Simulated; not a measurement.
Ag:
```
CELL_PARAMETERS angstrom
      5.16245     0.00000     0.00000
      0.00000     5.16245     0.00000
      0.00000     0.00000     5.16245
ATOMIC_POSITIONS crystal
  Ag 0.00000 0.00000 0.00000
  Ag 0.50000 0.50000 0.50000
  Ag 0.25000 0.00000 0.50000
  Ag 0.75000 0.00000 0.50000
  Ag 0.50000 0.25000 0.00000
  Ag 0.50000 0.75000 0.00000
  Ag 0.00000 0.50000 0.25000
  Ag 0.00000 0.50000 0.75000
```

Relaxed with PBEsol. Special points in fractions of this cell's reciprocal vectors: Γ (0.000, 0.000, 0.000); X (0.000, 0.500, 0.000); M (0.500, 0.500, 0.000); R (0.500, 0.500, 0.500).

Question: List the band energies nearest the Fermi level at these points for PBEsol (plane waves, PAW).

Answer: In eV from the Fermi level; about four levels below and three above (degenerate sets whole), none deeper than 8.9 eV; points with the same levels are listed once.

| k | below | above |
|---|---|---|
| Γ | -2.93 -2.93 -2.93 -0.10 -0.10 -0.10 | 1.04 1.04 1.17 |
| X | -2.95 -2.95 -2.56 -2.56 | 0.91 0.91 1.07 1.07 |
| M | -2.75 -2.48 -2.48 -2.47 | 1.29 2.71 2.71 |
| R | -1.38 -1.38 -1.38 -1.38 -1.38 -1.38 -1.11 -1.11 | 10.45 10.45 10.45 10.45 10.45 10.45 |

Space group Pm-3n (A15 (β-W type)). The start of the workflow was typed in or built on a structure type; neither database checked (COD, Materials Project) lists it. It is not the phase usual at ambient conditions (space group No. 225). The cell was relaxed with PBEsol under the symmetry of its start. At this level the phase is mechanically unstable. The run is not spin-polarised. Scalar-relativistic: spin–orbit coupling is off unless named, which matters more the heavier the elements.

Potentials: the earlier of the program's two PAW sets. The files were generated under PBE; for other functionals the program regenerates the frozen cores, and for LDA and PBEsol the local potential too.
